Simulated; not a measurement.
SiC (6H polytype, P6_3mc) at seven volumes, DFT-LDA with PAW potentials, shape and atoms relaxed at each. One row is withheld.

```csv
V (Å³/atom),P (GPa),gap on the k-mesh (eV)
9.226,25.98,1.96
9.530,16.02,1.96
9.835,7.43,1.97
10.139,0.00,1.98
10.443,-6.42,1.98
10.747,?,?
11.051,-16.74,1.99
```

Q: Fit the shown pressures and predict the withheld one.

A: P = (3/2)B₀(x^(7/2) − x^(5/2))[1 + (3/4)(B′ − 4)(x − 1)] with x = (V₀/V)^(2/3). Least squares on the six rows gives V₀ = 10.139 Å³/atom, B₀ = 230 GPa, B′ = 3.85. At V = 10.747, x = 0.9619 and P = -11.97 GPa. The run itself gave -11.96 GPa.

Q: Do the same for the gap.

A: A parabola in y = ln(V/V₀) gives E_g = 1.98 + (0.2)y + (0)y² eV; at y = 0.0582 that is 1.99 eV. The run gave 1.99 eV.

6H is a known polytype of SiC. The LDA relaxation kept the symmetry of its start; phonons on a q-mesh show no instability.

Potentials: the later of the program's two PAW sets.
